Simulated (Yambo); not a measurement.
Quantum ESPRESSO input (LDA, PseudoDojo standard norm-conserving files, scalar-relativistic) whose wavefunctions are converted with p2y:

```
&CONTROL
  calculation = 'nscf'
  pseudo_dir = './pseudo'
  outdir = './out'
/
&SYSTEM
  ibrav = 0
  nat = 10
  ntyp = 4
  ecutwfc = 74.0
  ecutrho = 296.0
  occupations = 'fixed'
  force_symmorphic = .true.
  nbnd = 316
/
&ELECTRONS
  conv_thr = 1e-08
  diago_full_acc = .true.
  diago_thr_init = 1e-08
/
ATOMIC_SPECIES
H 1.0080 H.upf
Al 26.9815 Al.upf
Cs 132.9055 Cs.upf
Tl 204.3800 Tl.upf
CELL_PARAMETERS angstrom
  0.000000000000   4.458625000000   4.458625000000
  4.458625000000   0.000000000000   4.458625000000
  4.458625000000   4.458625000000   0.000000000000
ATOMIC_POSITIONS crystal
H   0.298340000000   0.701660000000   0.701660000000
H   0.701660000000   0.298340000000   0.298340000000
H   0.701660000000   0.298340000000   0.701660000000
H   0.298340000000   0.701660000000   0.298340000000
H   0.701660000000   0.701660000000   0.298340000000
H   0.298340000000   0.298340000000   0.701660000000
Al   0.500000000000   0.500000000000   0.500000000000
Cs   0.250000000000   0.250000000000   0.250000000000
Cs   0.750000000000   0.750000000000   0.750000000000
Tl   0.000000000000   0.000000000000   0.000000000000
K_POINTS automatic
1 1 1 0 0 0
```

Yambo's initialisation report on symmetry, reciprocal space, the k grid and the gaps on this mesh:

```
  [02.02] Symmetries
  ==================

  Inversion symmetry    : yes
  Spatial inversion     : yes
  Inversion index       :  25
  K-space Time-reversal : no
  Magnetic symmetries   : no
  Group table correct   : yes
  Symmetries units      :  [cc]

  [02.03] Reciprocal space
  ========================

  nG shells         :   712
  nG charge         :  102923
  nG WFs            :  12939
  nC WFs            :  12939
  G-vecs. in first 71 shells:  [ Number ]
     1    9   15   27   51   59   65   89  113
    137   169   181   229   259   283   307   331   339
    387   411   459   531   537   561   609   645   701
    725   749   821   869   893   941   965  1037  1067
   1139  1211  1243  1291  1363  1411  1459  1471  1591
   1639  1687  1759  1807  1837  1893  1917  1989  2085
   2109  2133  2229  2277  2397  2421  2445  2565  2637
   2685  2733  2741  2837  2891  2975  3071  3119
  ...
  Shell energy in first 71 shells:  [ mHa ]
    0.00000      208.541      278.055      556.109      764.650      834.164      1112.22      1320.76      1390.27
    1668.33      1876.87      2224.44      2432.98      2502.49      2780.55      2989.09      3058.60      3336.66
    3545.20      3614.71      3892.76      4101.31      4448.87      4657.41      4726.93      5004.98      5213.52
    5283.04      5561.09      5769.63      5839.15      6117.20      6325.74      6673.31      6881.85      6951.37
    7229.42      7437.96      7507.47      7994.07      8063.58      8341.64      8550.18      8897.75      9106.29
    9175.80      9453.86      9662.40      9731.91      10010.0      10218.5      10288.0      10566.1      10774.6
    11122.2      11330.7      11400.2      11678.3      11886.8      11956.3      12234.4      12442.9      12512.5
    12790.5      12999.1      13346.6      13555.2      13624.7      13902.7      14111.3      14180.8
  ...

  [02.04] K-grid lattice
  ======================

  Compatible Grid is   : 0D
  K lattice UC volume  :  0.207353 [a.u.]

  IBZ K-points                                      :  1
  BZ  K-points                                      :  1

  K/Q-points units:
  rlu = crystal or reduced units; cc = cartesian coordinates; iku = interal k-units

  K [1]          [rlu]:  0.000000  0.000000  0.000000
         WF components:  12939

  [02.05] Energies & Occupations
  ==============================

  [X] === General ===
  [X] Electronic Temperature                        :  0.000000  0.000000 [eV K]
  [X] Bosonic    Temperature                        :  0.000000  0.000000 [eV K]
  [X] Finite Temperature mode                       : no
  [X] El. density                                   :  0.22565E+24 [cm-3]
  [X] Fermi Level                                   :  3.756723 [eV]

  [X] === Gaps and Widths ===
  [X] Conduction Band Min                           :  3.470110 [eV]
  [X] Valence Band Max                              :  0.000000 [eV]
  [X] Filled Bands                                  :  20
  [X] Empty Bands                                   :   21  316
  [X] Direct Gap                                    :  3.470110 [eV]
  [X] Direct Gap localized at k                     :  1
```
The gaps are LDA values on this mesh alone; only operations without fractional translations are kept.

Spin-orbit coupling is not included.

Geometry of the Materials Project entry, not relaxed at this level.
